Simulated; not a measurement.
Varying the input for SrTiO₃

All trials start from this input:

```yaml
crystal:
  lattice:
    - [3.91270131, 0.0, 0.0]
    - [0.0, 3.91270131, 0.0]
    - [0.0, 0.0, 3.91270131]
  atoms:
    - { symbol: Sr, position: [0.0, 0.0, 0.0] }
    - { symbol: Ti, position: [0.5, 0.5, 0.5], spin: 1.0 }
    - { symbol: O, position: [0.5, 0.0, 0.5] }
    - { symbol: O, position: [0.5, 0.5, 0.0] }
    - { symbol: O, position: [0.0, 0.5, 0.5] }
basis:
  ecutwfc: 420
kpoints:
  mp_grid: { grid: [4, 4, 4] }
hamiltonian:
  xc: pbe
scf:
  occupations: { method: gaussian, width: 0.1 }
  lower_state_search: "off"
output:
  forces: true
  stress: true
  eigenvalues: true
  populations: true
magnetization:
  spin_polarized: true
```

Command:

```bash
dft run input.yaml --threads 1 --pin off --max-ram 1331MiB --backend cpu --events-out ev --progress --plain --runs-dir out
```

The run converges in 14 SCF iterations on 10 irreducible k-points: pressure 3.27 GPa, gap on the sampled k-points 1.86 eV, cell moment 0.00 μB. It warns that the starting moments were lost.

Settings here are deliberately varied, not converged. Each trial's input is given as a difference from the reference's; energies are extrapolated to zero smearing where there is one, and pressure is positive in compression. Charged cells sit in a uniform background, and their pressures hang on that convention.

Problem. Trial 1 (volume scaled):

```diff
 crystal:
   lattice:
-    - [3.91270131, 0.0, 0.0]
-    - [0.0, 3.91270131, 0.0]
-    - [0.0, 0.0, 3.91270131]
+    - [4.0512062625, 0.0, 0.0]
+    - [0.0, 4.0512062625, 0.0]
+    - [0.0, 0.0, 4.0512062625]
   atoms:
-    - { symbol: Ti, position: [0.5, 0.5, 0.5], spin: 1.0 }
+    - { symbol: Ti, position: [0.5, 0.5, 0.5] }
 basis:
-  ecutwfc: 420
+  ecutwfc: 280
 kpoints:
-  mp_grid: { grid: [4, 4, 4] }
+  mp_grid: { grid: [2, 2, 1] }
 scf:
-  lower_state_search: "off"
+  max_iter: 40
 output:
-  populations: true
-magnetization:
-  spin_polarized: true
```

What happens?

Solution. The run converges in 11 SCF iterations on 3 irreducible k-points: energy 1.39 eV per atom above the reference, pressure -5.62 GPa. It warns that the cutoff lies under the recommended one, 420 eV for these potentials; that the mesh lowers the symmetry.

Problem. Trial 2:

```diff
 crystal:
   atoms:
-    - { symbol: Ti, position: [0.5, 0.5, 0.5], spin: 1.0 }
+    - { symbol: Ti, position: [0.5, 0.5, 0.5] }
 kpoints:
-  mp_grid: { grid: [4, 4, 4] }
+  mp_grid: { grid: [4, 3, 1], shift: [0.25, 0.25, 0.25] }
 scf:
-  lower_state_search: "off"
 output:
-  populations: true
-magnetization:
-  spin_polarized: true
```

How does this run end?

Solution. The run converges in 7 SCF iterations on 12 irreducible k-points: energy 38.0 meV per atom below the reference, pressure 2.76 GPa, gap on the sampled k-points 2.34 eV. It warns that the mesh lowers the symmetry.

Problem. Trial 3:

```diff
 crystal:
   atoms:
-    - { symbol: Ti, position: [0.5, 0.5, 0.5], spin: 1.0 }
+    - { symbol: Ti, position: [0.5, 0.5, 0.5] }
 basis:
-  ecutwfc: 420
+  ecutwfc: "10 Ha"
+  precision: f64
 scf:
-  lower_state_search: "off"
+  n_extra_bands: 0
+  max_iter: 84
 output:
-  populations: true
-magnetization:
-  spin_polarized: true
```

What does the program give?

Solution. The program refuses the input:

```text
Error: inconsistent input (scf.n_extra_bands, scf.occupations.method): n_bands = 20 leaves no empty band above the 20 bands per channel that the deck's 40 electrons occupy, and the occupations search for the Fermi level (a smearing at a finite width, or tetrahedra): a level found among occupied bands alone can fill a metal as an insulator …
```

Next try, with these keys changed back:

```diff
 scf:
-  n_extra_bands: 0
```

The run converges in 6 SCF iterations on 10 irreducible k-points: energy 680 meV per atom above the reference, pressure -1.37 GPa, gap on the sampled k-points 1.83 eV. It warns that the cutoff lies under the recommended one, 420 eV for these potentials.

Problem. Trial 4 (atom left out):

```diff
 crystal:
   atoms:
-    - { symbol: Ti, position: [0.5, 0.5, 0.5], spin: 1.0 }
-    - { symbol: O, position: [0.5, 0.0, 0.5] }
+    - { symbol: Ti, position: [0.5, 0.5, 0.5] }
+total_charge: 0.1
 kpoints:
-  mp_grid: { grid: [4, 4, 4] }
+  mp_grid: { grid: [1, 1, 1] }
 hamiltonian:
-  xc: pbe
+  xc: revpbe
 scf:
-  lower_state_search: "off"
+  max_iter: 80
+  convergence: { dr2_threshold: "1e-6 eV" }
 output:
-  populations: true
-magnetization:
-  spin_polarized: true
```

What happens?

Solution. The run converges in 24 SCF iterations on 1 irreducible k-point: pressure 36.26 GPa (with the neutralising background of the charged cell), no gap. 

Wall-clock times, where recorded: PBE single point (4 runs, 5 atoms), 1.3 to 7.9 s each; revPBE single point (4 atoms), 3.2 s. They ran on one thread (processor not recorded). The times give a sense of scale, and aren't a controlled comparison. The program was a development build.
